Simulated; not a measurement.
Input, command and steps of a relaxation.

```yaml
crystal:
  lattice:
    - [3.0990009845, 1.7892090526, 7.17333]
    - [-3.0990009845, 1.7892090526, 7.17333]
    - [0.0, -3.5784181053, 7.17333]
  atoms:
    - { symbol: K, position: [0.5, 0.5, 0.5] }
    - { symbol: K, position: [0.0807, 0.0807, 0.0807] }
    - { symbol: K, position: [0.9193, 0.9193, 0.9193] }
    - { symbol: Sb, position: [0.2423, 0.2423, 0.2423] }
    - { symbol: Sb, position: [0.7577, 0.7577, 0.7577] }
    - { symbol: Au, position: [0.5, 0.5, 0.0] }
    - { symbol: Au, position: [0.0, 0.5, 0.5] }
    - { symbol: Au, position: [0.5, 0.0, 0.5] }
basis:
  ecutwfc: 420
kpoints:
  mp_grid: { grid: [3, 3, 3] }
hamiltonian:
  xc: pbe
scf:
  occupations: { method: gaussian, width: 0.1 }
  lower_state_search: "off"
output:
  forces: true
  stress: true
  eigenvalues: true
relax:
  adjacent_minimum: "off"
  f_tol: 0.04
  max_steps: 70
  cell: { stress_tol: 0.4 }
```

```bash
dft run input.yaml --threads 1 --pin off --max-ram 2560MiB --backend cpu --events-out ev --progress --plain --runs-dir out
```

The calculation used DFT PBE, scalar-relativistic, plane waves, PAW.

Of 5 frames 5 are shown, positions in Å and forces in eV/Å; the SCF threshold varies from step to step. Steps run on the plane waves of an earlier cell, with a Pulay correction in the pressure. The basis is chosen afresh for the last frame, the zero of the energies, and at times for earlier ones too; energy and pressure step there, also at an unchanged geometry.

```xyz
8
Lattice="3.0990 1.7892 7.1733 -3.0990 1.7892 7.1733 0.0000 -3.5784 7.1733" Properties=species:S:1:pos:R:3:forces:R:3 pbc="T T T" step=1 free_energy_over_end_meV_per_atom=16.68 pressure_GPa=2.67
K     0.0000    0.0000   10.7600    0.0000    0.0000    0.0000
K     0.0000    0.0000    1.7367    0.0000    0.0000    0.0468
K     0.0000    0.0000   19.7833    0.0000    0.0000   -0.0468
Sb    0.0000    0.0000    5.2143    0.0000    0.0000   -0.6938
Sb    0.0000    0.0000   16.3057    0.0000    0.0000    0.6938
Au    0.0000    1.7892    7.1733    0.0000    0.0000    0.0000
Au   -1.5495   -0.8946    7.1733    0.0000    0.0000    0.0000
Au    1.5495   -0.8946    7.1733    0.0000    0.0000    0.0000
8
Lattice="3.1710 1.8308 7.2532 -3.1710 1.8308 7.2532 0.0000 -3.6616 7.2532" Properties=species:S:1:pos:R:3:forces:R:3 pbc="T T T" step=2 free_energy_over_end_meV_per_atom=7.79 pressure_GPa=-0.67
K     0.0000    0.0000   10.8798    0.0000    0.0000    0.0000
K     0.0000    0.0000    1.7410    0.0000    0.0000   -0.0131
K     0.0000    0.0000   20.0185    0.0000    0.0000    0.0131
Sb    0.0000    0.0000    5.1995    0.0000    0.0000    0.7084
Sb    0.0000    0.0000   16.5601    0.0000    0.0000   -0.7084
Au    0.0000    1.8308    7.2532    0.0000    0.0000    0.0000
Au   -1.5855   -0.9154    7.2532    0.0000    0.0000    0.0000
Au    1.5855   -0.9154    7.2532    0.0000    0.0000    0.0000
8
Lattice="3.1759 1.8336 7.2568 -3.1759 1.8336 7.2568 0.0000 -3.6673 7.2568" Properties=species:S:1:pos:R:3:forces:R:3 pbc="T T T" step=3 free_energy_over_end_meV_per_atom=1.19 pressure_GPa=0.03
K     0.0000    0.0000   10.8852    0.0000    0.0000    0.0000
K     0.0000    0.0000    1.7481    0.0000    0.0000    0.0191
K     0.0000    0.0000   20.0223    0.0000    0.0000   -0.0191
Sb    0.0000    0.0000    5.2632    0.0000    0.0000    0.1621
Sb    0.0000    0.0000   16.5072    0.0000    0.0000   -0.1621
Au    0.0000    1.8336    7.2568    0.0000    0.0000    0.0000
Au   -1.5880   -0.9168    7.2568    0.0000    0.0000    0.0000
Au    1.5880   -0.9168    7.2568    0.0000    0.0000    0.0000
8
Lattice="3.1934 1.8437 7.2474 -3.1934 1.8437 7.2474 0.0000 -3.6874 7.2474" Properties=species:S:1:pos:R:3:forces:R:3 pbc="T T T" step=4 free_energy_over_end_meV_per_atom=0.28 pressure_GPa=0.13
K     0.0000    0.0000   10.8712    0.0000    0.0000    0.0000
K     0.0000    0.0000    1.7557    0.0000    0.0000    0.0091
K     0.0000    0.0000   19.9867    0.0000    0.0000   -0.0091
Sb    0.0000    0.0000    5.2833    0.0000    0.0000   -0.0232
Sb    0.0000    0.0000   16.4590    0.0000    0.0000    0.0232
Au    0.0000    1.8437    7.2474    0.0000    0.0000    0.0000
Au   -1.5967   -0.9219    7.2474    0.0000    0.0000    0.0000
Au    1.5967   -0.9219    7.2474    0.0000    0.0000    0.0000
8
Lattice="3.1934 1.8437 7.2474 -3.1934 1.8437 7.2474 0.0000 -3.6874 7.2474" Properties=species:S:1:pos:R:3:forces:R:3 pbc="T T T" step=5 free_energy_over_end_meV_per_atom=0.00 pressure_GPa=0.12
K     0.0000    0.0000   10.8712    0.0000    0.0000    0.0000
K     0.0000    0.0000    1.7557    0.0000    0.0000    0.0092
K     0.0000    0.0000   19.9867    0.0000    0.0000   -0.0092
Sb    0.0000    0.0000    5.2833    0.0000    0.0000   -0.0224
Sb    0.0000    0.0000   16.4590    0.0000    0.0000    0.0224
Au    0.0000    1.8437    7.2474    0.0000    0.0000    0.0000
Au   -1.5967   -0.9219    7.2474    0.0000    0.0000    0.0000
Au    1.5967   -0.9219    7.2474    0.0000    0.0000    0.0000
```

Time: 32 s on 1 thread of Arm Neoverse V2, with other jobs on the host, peak memory 0.59 GiB.

The k mesh is coarse. Spin–orbit coupling is left out, which can shift energies with elements as heavy as these.